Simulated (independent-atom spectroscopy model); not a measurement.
Angle-resolved photoemission from 0.34 nm LiNbO₃ on Al₂O₃

Model calculation of the angle-resolved photoelectron peak ratio of a uniform film on a substrate, with effective attenuation lengths from TPP-2M inelastic mean free paths (nominal band gaps) corrected for elastic scattering by the single-scattering albedo, Dirac-Hartree-Slater cross sections, magic-angle geometry in the dipole approximation. Angles are from the surface normal. Film LiNbO₃ (4.6 g/cm³) on Al₂O₃ (3.95 g/cm³), photon energy 9251.7 eV, peaks Nb 2p3/2 (film) and Al 1s (substrate).

Attenuation lengths: 9.23 nm for the film peak in the film, 10.2 nm for the substrate peak in the film and 12.7 nm in the substrate.

The ratio is R = R∞·[1 − exp(−d/(L_f cos θ))]/exp(−d/(L_s cos θ)), with L_f and L_s the first two lengths and R∞ = 1.058 the ratio of the bulk signals, which holds the third.

| emission angle (°) | film/substrate ratio |
| --- | --- |
| 0 | 0.0396 |
| 10 | 0.0402 |
| 20 | 0.0422 |
| 30 | 0.0458 |
| 40 | 0.0519 |
| 45 | 0.0563 |
| 50 | 0.0621 |
| 55 | 0.0698 |
